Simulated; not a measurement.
Property card for two-dimensional Au

Au:
```yaml
crystal:
  lattice:
    - [4.41390, 0.00000, 0.00000]
    - [-2.20695, 3.82255, 0.00000]
    - [0.00000, 0.00000, 26.00000]
  atoms:
    - { symbol: Au, position: [0.33333, 0.66667, 0.50000] }
    - { symbol: Au, position: [0.66667, 0.33333, 0.50000] }
```
The layer is periodic in x and y and isolated along z.

Method: r²SCAN+D4 (plane waves, PAW). Lattice and atoms are relaxed at this level; other levels are named.

**Structure**

```yaml
In-plane lattice: a = 4.414 Å
distance_between_the_outermost_nuclei: 0.00 Å
```

**Electronic structure**

```yaml
electronic_character: no gap without spin–orbit coupling
work_function: 5.87 eV
Gap with spin–orbit coupling: 0.055 eV on a 12 × 12 k-mesh (smearing 0.05 eV); whether it stays open between the mesh points is not shown
```

Space group P6/mmm (flat honeycomb). The layer was typed in or built on a layer type; whether it exists free-standing was not checked. It is flat by the symmetry kept. The cell was relaxed with r²SCAN+D4 under the symmetry of its start; whether a distortion lowers the energy is not shown. The pairwise dispersion correction was not fitted to metals. Spin–orbit coupling is left out wherever it is not named.

Potentials: the later of the program's two PAW sets.
